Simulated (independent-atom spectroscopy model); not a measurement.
## X-ray fluorescence of Na₂CePCO₇

Material: Na₂CePCO₇, density 3.173 g/cm³ (from a DFT-relaxed cell). Calculated with the Sherman equation for a thick sample under monochromatic light: primary fluorescence only, ideal detector. Only a fixed set of main lines is modelled (Kα, Kβ; from Sc Lℓ, Lη, Lα, Lβ1-4,6,15, Lγ1-3; from Gd Mα and Mβ, which are rough), and Siegbahn partners within 80 eV are merged at their weighted mean. Lines under 1 keV or 0.3 % are left out.

Conditions: 20.216 keV photons, incidence 30°, take-off 60° from the surface.

```tsv
energy (keV)	assignment	relative intensity	depth (μm)
2.010	P Kα1,2	0.69	1.8
4.289	Ce Lℓ	2.9	9.7
4.730	Ce Lη	1.6	12
4.838	Ce Lα1,2	100.0	13
5.263	Ce Lβ1	72.2	16
5.276	Ce Lβ4	16.9	16
5.363	Ce Lβ3	26.6	16
5.434	Ce Lβ6	1.2	17
5.613	Ce Lβ2,15	22.7	18
6.054	Ce Lγ1	8.2	11
6.335	Ce Lγ2,3	5.9	9.3
```

The depth is the 1/e sampling depth of each line in this geometry.

No peak is listed for Na, C, O: its lines are not excited, lie outside the range or fall under the cut.
